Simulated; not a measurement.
Input:

Input:
```yaml
crystal:
  lattice:
    - [3.3207988543, 0.0, 0.0]
    - [-1.6603994272, 2.8758961687, 0.0]
    - [0.0, 0.0, 15.2266519258]
  atoms:
    - { symbol: W, position: [0.6666666667, 0.3333333333, 0.75] }
    - { symbol: W, position: [0.3333333333, 0.6666666667, 0.25] }
    - { symbol: Se, position: [0.3333333333, 0.6666666667, 0.8602112823] }
    - { symbol: Se, position: [0.6666666667, 0.3333333333, 0.1397887177] }
    - { symbol: Se, position: [0.6666666667, 0.3333333333, 0.3602112823] }
    - { symbol: Se, position: [0.3333333333, 0.6666666667, 0.6397887177] }
kpoints:
  mp_grid: { grid: [10, 10, 2] }
basis: { xc_grid: 2 }
hamiltonian:
  xc: pbe
  pseudopotentials: { paw: { folder: ./paw }, kind: paw }
scf:
  occupations: { method: gaussian, width: 0.01 }
relax:
  f_tol: 0.01
  max_steps: 60
  cell: { stress_tol: 0.008 }
output: { eigenvalues: true }
```

Output (shortened):

```
Pseudopotential: W, paw, valence charge 14
Pseudopotential: Se, paw, valence charge 16
Functional definition: PBE
Crystal: 6 atoms, lattice volume = 145.419 Å³
Basis set: ecut = 420 eV, 2871 PW (Γ), exchange–correlation on 48×48×216 points (8 copies of the dense FFT grid, shifted against one another)
Bands: 56, of which v1, the nominal top of the filled ones, is band 46 counted from 1 (45 counted from 0)
Symmetry: 24 space group operations
Space group: P63/mmc (ITA 194), of the structure as read, at distance tolerance 5.3e-5 Å
k-points: 28 of 200
SCF iter   1: F=—  HF=-42652.543692 eV  |F-HF|=—  |Δ(HF+E_count)|=         —  Δρ=3.23e-2  dr2=5.22e0  ethr=3.10e-3  ⟨swp⟩=6.9  Hψ=5825  notcnv=0
preconditioner: auto → Resta (q_TF=auto, 2.528 Å⁻¹)
SCF iter   2: F=—  HF=-42651.790338 eV  |F-HF|=—  |Δ(HF+E_count)|=   7.53e-1  Δρ=2.07e-2  dr2=8.19e-1  ethr=3.10e-3  ⟨swp⟩=2.4  Hψ=2163  notcnv=0  defer=88
SCF iter   3: F=—  HF=-42651.613197 eV  |F-HF|=—  |Δ(HF+E_count)|=   1.77e-1  Δρ=8.29e-3  dr2=3.06e-1  ethr=8.91e-4  ⟨swp⟩=2.4  Hψ=2095  notcnv=0  defer=88
SCF iter   4: F=—  HF=-42651.560433 eV  |F-HF|=—  |Δ(HF+E_count)|=   5.28e-2  Δρ=2.22e-3  dr2=1.31e-2  ethr=3.32e-4  ⟨swp⟩=2.2  Hψ=2074  notcnv=0  defer=88
SCF iter   5: F=—  HF=-42651.562112 eV  |F-HF|=—  |Δ(HF+E_count)|=   1.68e-3  Δρ=9.25e-4  dr2=3.10e-3  ethr=1.43e-5  ⟨swp⟩=2.7  Hψ=3235  notcnv=0  defer=88
SCF iter   6: F=—  HF=-42651.563198 eV  |F-HF|=—  |Δ(HF+E_count)|=   1.09e-3  Δρ=4.42e-4  dr2=4.58e-4  ethr=3.37e-6  ⟨swp⟩=2.0  Hψ=2904  notcnv=0  defer=88
SCF iter   7: F=—  HF=-42651.563872 eV  |F-HF|=—  |Δ(HF+E_count)|=   6.75e-4  Δρ=1.20e-4  dr2=2.63e-5  ethr=4.98e-7  ⟨swp⟩=2.2  Hψ=2153  notcnv=0  defer=88
SCF iter   8: F=—  HF=-42651.563925 eV  |F-HF|=—  |Δ(HF+E_count)|=   5.22e-5  Δρ=3.40e-5  dr2=3.15e-6  ethr=2.86e-8  ⟨swp⟩=2.3  Hψ=2783  notcnv=0  defer=88
SCF iter  10: F=-42651.563932 eV  HF=-42651.563932 eV  |F-HF|=1.05e-8  |Δ(HF+E_count)|=   2.54e-7  Δρ=2.38e-6  dr2=6.35e-9  ethr=1.09e-10  ⟨swp⟩=12.5  Hψ=7283  notcnv=0
SCF 1 converged in 10 iterations: F = -42651.563932 eV  dr2 = 6.35e-9
relax step   1: F+E_penalty+E_count = -42651.56393211 eV  Δ(F+E_penalty+E_count) = +0.000e0 eV  max|allowed force component| = 3.914e-4 eV/Å  Δτ_max = 0.0000 Å  P = -0.001 GPa  Ω = 145.419 Å³  (10 SCF iters, dr2 threshold 1.00e-7 eV, accepted)
Crystal: 6 atoms, lattice volume = 145.419 Å³
iter 1 solved again at ethr=6.26e-8 eV; its pass at ethr=3.10e-3 eV (dr2=5.76e-5 eV) is discarded
SCF iter   1: F=—  HF=-42651.563924 eV  |F-HF|=—  |Δ(HF+E_count)|=         —  Δρ=2.47e-6  dr2=7.91e-9  ethr=6.26e-8  ⟨swp⟩=4.0  Hψ=10745  notcnv=0
preconditioner: auto → Resta (q_TF=auto, 2.528 Å⁻¹)
SCF iter   2: F=—  HF=-42651.563932 eV  |F-HF|=—  |Δ(HF+E_count)|=   7.70e-6  Δρ=1.48e-6  dr2=2.71e-9  ethr=8.60e-12  ⟨swp⟩=3.1  Hψ=3728  notcnv=0
SCF iter   3: F=—  HF=-42651.563932 eV  |F-HF|=—  |Δ(HF+E_count)|=   5.15e-9  Δρ=5.50e-7  dr2=5.65e-10  ethr=2.95e-12  ⟨swp⟩=2.0  Hψ=2021  notcnv=0
SCF iter   4: F=—  HF=-42651.563932 eV  |F-HF|=—  |Δ(HF+E_count)|=  9.90e-10  Δρ=2.33e-7  dr2=1.79e-10  ethr=1.00e-12  ⟨swp⟩=2.0  Hψ=2707  notcnv=0
SCF iter   5: F=—  HF=-42651.563932 eV  |F-HF|=—  |Δ(HF+E_count)|=  7.28e-11  Δρ=1.53e-7  dr2=4.16e-11  ethr=1.00e-12  ⟨swp⟩=1.1  Hψ=1596  notcnv=0
SCF iter   6: F=—  HF=-42651.563932 eV  |F-HF|=—  |Δ(HF+E_count)|=  2.91e-11  Δρ=4.35e-8  dr2=5.01e-12  ethr=1.00e-12  ⟨swp⟩=1.0  Hψ=1569  notcnv=0
SCF iter   7: F=-42651.563932 eV  HF=-42651.563932 eV  |F-HF|=0.00e0  |Δ(HF+E_count)|=    0.00e0  Δρ=1.53e-8  dr2=4.57e-13  ethr=1.00e-12  ⟨swp⟩=5.2  Hψ=6430  notcnv=0
SCF 2 converged in 7 iterations: F = -42651.563932 eV  dr2 = 4.57e-13
relax step   2: F+E_penalty+E_count = -42651.56393212 eV  Δ(F+E_penalty+E_count) = -2.125e-9 eV  max|allowed force component| = 3.866e-4 eV/Å  Δτ_max = 0.0000 Å  P = -0.001 GPa  Ω = 145.419 Å³  stress off target by 1.04e-3 GPa  SCF on the basis re-selected at …
basis re-selected at this cell: Δ(F+E_penalty+E_count) = -2.125e-9 eV, ΔP = +0.000 GPa vs the last step
the relaxation is at rest under the 24 symmetry operations that the run kept from its start: a minimum is not shown …
SCF converged after 7 iterations
Free energy (F): -42651.563932 eV
Harris-Foulkes:  -42651.563932 eV  (|F-HF|=0.00e0)
Internal energy: -42651.563932 eV  (E = F + TS)
E sigma→0 (E₀):  -42651.563932 eV
Fermi energy:    10.167030 eV
--- Per-component energies (eV) ---
  E_band       = -1977.068794
  E_kinetic    = 1285.680466
  E_local      = -15987.826648  (includes V_loc(G=0)·N_el)
  E_nonlocal   = -1467.448534
  E_hartree    = 8046.387562
  E_xc         = -875.952648
  E_vxc        = -824.573363  (∫ρ·V_xc dr)
  E_paw        = -25675.118469  (= ΣΔE_a)
  E_vpaw       = -1075.674616  (= ΣTr[D̂ρ^β])
  E_aug_tail   = -0.001174  (compensation charges beyond the density's cutoff)
  E_ewald      = -7977.284486
  E_smearing   =  0.000000  (= −TS)
  E_closure    =  0.000000  (closes the sum)
  Σ components = -42651.563932   (vs F -42651.563932, Δ=0.00e0)
  [band-id]    e_kinetic+e_local+e_nonlocal+2·e_hartree+e_vxc+e_vpaw+e_augmentation_tail = -1977.068745   (vs E_band -1977.068794, Δ=4.90e-5)
--- Forces (eV/Å), atoms counted from 1 ---
  atom   1  W      0.00000000     0.00000000     0.00000000
  atom   2  W      0.00000000     0.00000000     0.00000000
  atom   3  Se     0.00000000     0.00000000    -0.00038659
  atom   4  Se     0.00000000     0.00000000     0.00038659
  atom   5  Se     0.00000000     0.00000000    -0.00038659
  atom   6  Se     0.00000000     0.00000000     0.00038659
  max |Σ_I F_I| component: 8.10e-18 eV/Å
--- Stress (GPa, compression-positive) ---
       -0.001043       0.000000       0.000000
        0.000000      -0.001043       0.000000
        0.000000       0.000000       0.000312
  P = ⅓ Tr σ = -0.0006 GPa (-0.006 kbar)
--- Band table (eV; the first three rows and the last of 28) ---
  k-point 0: bands = ["-64.5984", "-64.5984", "-38.1040", "-38.1040", "-38.1040", "-38.1040", "-38.1035", "-38.1035", "-38.1035", "-38.1035", "-38.0717", "-38.0717", "-38.0717", "-38.0717", "-38.0706", "-38.0706", "-38.0706", "-38.0706", "-38.0587", …
  k-point 1: bands = ["-64.5984", "-64.5984", "-38.1040", "-38.1040", "-38.1040", "-38.1040", "-38.1035", "-38.1035", "-38.1035", "-38.1035", "-38.0717", "-38.0717", "-38.0717", "-38.0717", "-38.0706", "-38.0706", "-38.0706", "-38.0706", "-38.0587", …
  k-point 2: bands = ["-64.5976", "-64.5976", "-38.1040", "-38.1040", "-38.1037", "-38.1037", "-38.1036", "-38.1036", "-38.1032", "-38.1032", "-38.0718", "-38.0718", "-38.0718", "-38.0718", "-38.0709", "-38.0709", "-38.0707", "-38.0707", "-38.0585", …
  k-point 27: bands = ["-64.5887", "-64.5887", "-38.1026", "-38.1026", "-38.1018", "-38.1018", "-38.1010", "-38.1010", "-38.1010", "-38.1010", "-38.0734", "-38.0734", "-38.0726", "-38.0726", "-38.0717", "-38.0717", "-38.0716", "-38.0716", "-38.0567", …
--- Relaxed structure (1 steps of the walk, 1 accepted, 1 SCFs on fresh bases) ---
  F+E_penalty+E_count = -42651.56393212 eV   max|allowed force component| = 3.866e-4 eV/Å   (the final SCF, on the basis selected at the relaxed cell)
  cell:  # Å, volume = 145.4187 Å³
    - [3.3207988543103584, 2.8867612899065733e-11, 0.0]
    - [-1.6603994271801792, 2.875896168676596, 0.0]
    - [0.0, 0.0, 15.2266519258]
  atoms:
    - { symbol: W, position: [0.6666666666666666, 0.3333333333333333, 0.75] }
    - { symbol: W, position: [0.3333333333333333, 0.6666666666666666, 0.25] }
    - { symbol: Se, position: [0.3333333333333333, 0.6666666666666666, 0.8602112823000001] }
    - { symbol: Se, position: [0.6666666666666666, 0.3333333333333333, 0.1397887177] }
    - { symbol: Se, position: [0.6666666666666666, 0.3333333333333333, 0.3602112823] }
    - { symbol: Se, position: [0.3333333333333333, 0.6666666666666666, 0.6397887177] }
```

Cost: roughly 50 core-seconds on shared cores.

Space group P6_3/mmc. Symmetry was held in the PBE relaxation. The run is not spin-polarised. A crystal of weakly bound layers computed without a dispersion correction: the cell and the soft elastic constants depend strongly on that. Scalar-relativistic: spin–orbit coupling is off unless named, which matters more the heavier the elements.

Potentials: the earlier of the program's two PAW sets.

The program is a plane-wave DFT code.
